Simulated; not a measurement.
According to the unnamed program at the LDA level (PAW), BAs in the orthorhombic phase (Pnma; B on 4c, As on 4c) relaxes to a = 6.533 Å, b = 3.379 Å, c = 5.621 Å. Its formation energy from the elements is 0.24 eV/atom, with no fitted shifts.

The Kohn–Sham gap is 0.38 eV (indirect). The hole mass is 0.16, 0.47, 0.87 mₑ (principal values).

The bulk modulus is 111 GPa. The elastic constants imply a Debye temperature near 515 K. Born charges are B -0.31, As +0.31 e. Without the LO–TO term the highest mode at Γ lies at 803 cm⁻¹.

The start of the workflow was typed in or built on a structure type; neither database checked (COD, Materials Project) lists it. It is not the phase usual at ambient conditions (space group No. 216). The cell was relaxed with LDA under the symmetry of its start; its stability against distortions is not shown here. The volume moved by 23 % from the start of the relaxation. Its formation energy is positive at this level, so the cell may be metastable or incomplete. The references are the lowest solids computed at this level, not always the standard phases. Scalar-relativistic: spin–orbit coupling is off unless named, which matters more the heavier the elements.

Potentials: the earlier of the program's two PAW sets. The files were generated under PBE; for other functionals the program regenerates the frozen cores, and for LDA and PBEsol the local potential too.
